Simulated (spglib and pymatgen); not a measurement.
Film: Cs, Fm-3m (No. 225), a = b = c = 7.8967 Å, α = β = γ = 90.00°.

Substrate: CaF2, Fm-3m (No. 225), a = b = c = 5.5160 Å, α = β = γ = 90.00°; face (110).

Find a small coincidence cell for low-index faces of Cs on CaF2 (110), and its misfit.

Several could match; the one computed here: lattice matching after Zur and McGill, cells up to 250 Å², about 3 % in length and 1 % in angle, strain as put on the film; geometry alone, chemistry at the interface ignored.

```csv
film face,film meshes,substrate meshes,area (Å²),side 1 (Å),side 2 (Å),angle (°),strain 1 (%),strain 2 (%)
(001),5,7,150.6,5.52,27.30,90.0,-1.2,-2.2
(110),1,2,43.0,5.52,7.80,90.0,-1.2,-1.2
(111),4,5,107.6,5.52,19.50,90.0,-1.2,+0.8
(211),2,7,150.6,5.52,27.30,90.0,-1.2,-0.2
```

CaF2: Coordinates from mp-2741 of the Materials Project (computed, not measured).

The structure is the DFT-relaxed one (GGA, GGA+U or r2SCAN) of Materials Project entry mp-1055940. By spglib and pymatgen, symprec 0.01 Å.
